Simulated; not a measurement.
# How far is this CoSi3Ni2 from the hull?

Theory: DFT PBE, scalar-relativistic, plane waves, PAW. Settings: cutoff 420 eV, Γ-centred meshes spaced at most about 0.3 Å⁻¹, and about 0.25 Å⁻¹ or finer for metals (2π included), Gaussian smearing. No spin polarisation.

Formation energies are uncorrected and refer to the elements' standard structures at the same level.

Temperature and zero-point effects are left out.

The competitors are the elements and 15 reference phases of this chemical system (from databases or known types, among them Co2Si, Co3Si, CoSi, CoSi2, CoSi3, CoSi4Ni, CoSiNi, Si2Ni), relaxed at the same level; some compounds that the Crystallography Open Database lists (Si12Ni31) aren't among them, so the margin is a lower bound.

The candidate was reached from: Ni/Co ordered on a cell of SiNi.

```
Co Si Ni
1.0
     3.18443    0.00000    0.00000
     0.00000    9.21146    0.00000
     0.00000    0.00000    4.72868
Co Si Ni
2 6 4
Direct
  0.50000 0.50000 0.33840
  0.00000 0.00000 0.66160
  0.50000 0.83967 0.84352
  0.50000 0.16032 0.84352
  0.50000 0.50000 0.83706
  0.00000 0.66033 0.15648
  0.00000 0.00000 0.16294
  0.00000 0.33968 0.15648
  0.50000 0.82776 0.33823
  0.50000 0.17224 0.33823
  0.00000 0.67224 0.66177
  0.00000 0.32776 0.66177
```

Question: Into what would it decompose?

Answer: Its formation energy is -0.475 eV/atom. The lowest competing mixture at this composition is this:

```json
{"phase": "CoSi", "space group": "P2_13 (No. 198)", "source": "Materials Project", "share of atoms": "0.3333", "ΔE_f (eV/atom)": "-0.606"}
{"phase": "SiNi", "space group": "Pnma (No. 62)", "source": "COD", "share of atoms": "0.6667", "ΔE_f (eV/atom)": "-0.505"}
```

The mixture lies at -0.539 eV/atom, and the candidate lies at least 64 meV/atom above it (63 meV/atom from unrounded values). The candidate matches no cell in the subsets of the Crystallography Open Database and the Materials Project at hand. Checks: phonons real on a 2×1×2 q mesh, imaginary between its points (to 32i cm⁻¹, which can come from the interpolation).
